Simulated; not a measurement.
Energy landscape near a InAg structure

Method: DFT PBE, scalar-relativistic, plane waves, PAW.

Settings: cutoff 420 eV, Γ-centred mesh 10×10×10 on the computed 2-atom cell, Gaussian smearing of 0.10 eV; no spin polarisation.

Reference cell:

```yaml
crystal:
  lattice:
    - [3.46479, 0.00000, 0.00000]
    - [0.00000, 3.46479, 0.00000]
    - [0.00000, 0.00000, 3.46479]
  atoms:
    - { symbol: In, position: [0.50000, 0.50000, 0.50000] }
    - { symbol: Ag, position: [0.00000, 0.00000, 0.00000] }
```

Each variant moves atoms of this cell by the vectors given, if any (Å), and then applies a symmetric strain (tensor components, Cartesian axes). The reference cell isn't relaxed at this level. Energies are per atom at zero smearing, counted from the lowest variant. Pressure is positive in compression.

1. no strain; moves: Ag2 (0.000, 0.000, 0.150)
2. strain (xx yy zz yz xz xy, %) 0.43 0.43 0.43 0.00 0.00 0.00
3. no strain; moves: Ag2 (-0.067, -0.019, 0.058)

Problem. Order the variants by energy, lowest first.

Solution. 2 (0.0 meV/atom), 3 (8.2 meV/atom), 1 (15.7 meV/atom).

Problem. Order them by pressure, highest first.

Solution. 1 (3.10 GPa), 3 (2.83 GPa), 2 (1.87 GPa).

Time and hardware: 3 timed runs behind this (PBE single point; inputs of 2 atoms) took 6.3 to 75 s of wall time each, on one thread (processor not recorded). Launch command: `dft run input.yaml --threads 1 --pin off --max-ram 1331MiB --backend cpu --events-out ev --progress --plain --runs-dir out`. The program was a development build.
